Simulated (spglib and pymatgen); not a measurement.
Space group R-3m, hexagonal axes (No. 166); a = b = 2.944 Å, c = 18.058 Å, α = β = 90.00°, γ = 120.00°

```json
[
 {"atom": "Cr", "site": "3b", "symmetry": "-3m", "x": "0.0000", "y": "0.0000", "z": "0.5000"},
 {"atom": "Pd", "site": "3a", "symmetry": "-3m", "x": "0.0000", "y": "0.0000", "z": "0.0000"},
 {"atom": "O", "site": "6c", "symmetry": "3m", "x": "0.0000", "y": "0.0000", "z": "0.1113"}
]
```

Task: Describe the stacking of atomic layers parallel to (110) and the surface mesh of an ideal cut.

Result: Surface mesh 5.099 Å × 6.255 Å, angle 105.8°, area 30.70 Å². The stacking repeats (up to a lateral shift) every 1.472 Å. Layers (atoms within 0.1 Å grouped), per mesh:

```tsv
layer	height (Å)	atoms	gap to next (Å)
1	0.00	Cr O2 Pd	1.47
```

Structure: Materials Project mp-1063607, relaxed with DFT. Analysis: spglib and pymatgen, 0.01 Å.
